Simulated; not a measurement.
From a trial cell to the properties of Ra₃Ir (antiAuCu3 structure)

Level of theory: DFT, PBEsol, scalar-relativistic, no spin polarisation; plane waves to 600 eV with PAW datasets, 6×6×6 k-mesh, Gaussian smearing of 0.05 eV. The datasets are the program's generated set soft_2.

The cell came from substitution into a structure type; no database entry of this phase was matched, which doesn't show that none exists.

The first cell:

```
CELL_PARAMETERS angstrom
5.86488 0.00000 0.00000
0.00000 5.86488 0.00000
0.00000 0.00000 5.86488
ATOMIC_POSITIONS crystal
Ra 0.00000 0.50000 0.50000
Ra 0.50000 0.50000 0.00000
Ra 0.50000 0.00000 0.50000
Ir 0.00000 0.00000 0.00000
```

The runs in order:

```tsv
run	level	k-mesh	kind	V (Å³/atom)	P (GPa)	E − E(final) (meV/atom)	gap on the mesh (eV)
1	PBEsol	6×6×6	fixed cell	50.43	-4.1	192.6	metal
2	PBEsol	6×6×6	fixed cell	49.04	-4.1	156.8	metal
3	PBEsol	6×6×6	fixed cell	46.59	-3.8	96.1	metal
4	PBEsol	6×6×6	fixed cell	44.26	-3.4	43.7	metal
5	PBEsol	6×6×6	fixed cell	42.05	-2.8	0.0	metal
```

At this volume the pressure is -2.8 GPa, so the search was stopped short, and this level's equilibrium lies at a smaller volume.

The final structure (symmetry read at 0.01 Å). It takes space group Pm-3m (No. 221, cubic). Conventional cell: a = 5.520 Å, b = 5.520 Å, c = 5.520 Å, α = 90.00°, β = 90.00°, γ = 90.00°. Around Ra (site symmetry 4/mmm) lie 8 Ra at 3.90 Å and 4 Ir at 3.90 Å. Ir (site symmetry m-3m) has 12 Ra at 3.90 Å as nearest neighbours. (Shells end 15 % past the nearest neighbour.)

```csv
atom,site,symmetry,x,y,z
Ra,3c,4/mm.m,0.0000,0.5000,0.5000
Ir,1a,m-3m,0.0000,0.0000,0.0000
```

At the final geometry the gap, band path included, is zero (metallic). The runs in the table took roughly 5 core-minutes.

**What lies behind the numbers.**

With 77 valence electrons in the calculation's cell and no magnetic order, the bands, two electrons each, can't all be full or empty: band theory demands a metal. (Only strong correlation, outside this picture, could make a Mott insulator of it.)

For elements this heavy, spin–orbit coupling would shift levels and gaps; it isn't included here.
